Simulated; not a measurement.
OsCl4:
```yaml
crystal:
  lattice:
    - [3.99050, -4.01927, 0.00000]
    - [3.99050, 4.01927, 0.00000]
    - [0.00000, 0.00000, 3.52812]
  atoms:
    - { symbol: Cl, position: [0.80510, 0.19490, 0.50000] }
    - { symbol: Cl, position: [0.19490, 0.80510, 0.50000] }
    - { symbol: Os, position: [0.00000, 0.00000, 0.00000] }
    - { symbol: Cl, position: [0.28385, 0.28385, 0.00000] }
    - { symbol: Cl, position: [0.71615, 0.71615, 0.00000] }
```

Relaxed with r²SCAN+D4. Special points in fractions of this cell's reciprocal vectors: Γ (0.000, 0.000, 0.000); Y (-0.500, 0.500, 0.000); C0 (-0.496, 0.504, 0.000); Σ0 (0.496, 0.496, 0.000); Z (0.000, 0.000, 0.500); A0 (0.496, 0.496, 0.500); E0 (-0.496, 0.504, 0.500); T (-0.500, 0.500, 0.500); S (0.000, 0.500, 0.000); R (0.000, 0.500, 0.500).

Task: List the band energies nearest the Fermi level at these points for r²SCAN+D4 (plane waves, PAW).

Result: In eV from the Fermi level; about four levels below and three above (degenerate sets whole), none deeper than 8.9 eV; points with the same levels are listed once.

```json
[
 {"k": "Γ", "below": "-1.58 -1.56 -1.41 -0.08", "above": "0.18 2.82 3.40"},
 {"k": "Y", "below": "-2.60 -2.22 -1.80 -1.50", "above": "0.20 0.63 2.53"},
 {"k": "Z", "below": "-2.49 -2.27 -0.97 -0.10", "above": "0.39 2.64 2.90"},
 {"k": "A0", "below": "-1.75 -0.94 -0.32 -0.20", "above": "2.93 3.44 6.33"},
 {"k": "S", "below": "-1.96 -1.89 -1.61 -1.51", "above": "0.09 0.17 2.84"},
 {"k": "R", "below": "-2.17 -0.96 -0.26 -0.05", "above": "2.92 3.50 7.71"}
]
```

Space group Cmmm. The workflow started from an entry of the Crystallography Open Database (COD). Whether it is the stable phase at ambient conditions was not checked. The r²SCAN+D4 relaxation kept the symmetry of its start; its stability against distortions is not shown here. No spin polarisation was allowed. Spin–orbit coupling is left out wherever it is not named.

Potentials: the later of the program's two PAW sets.
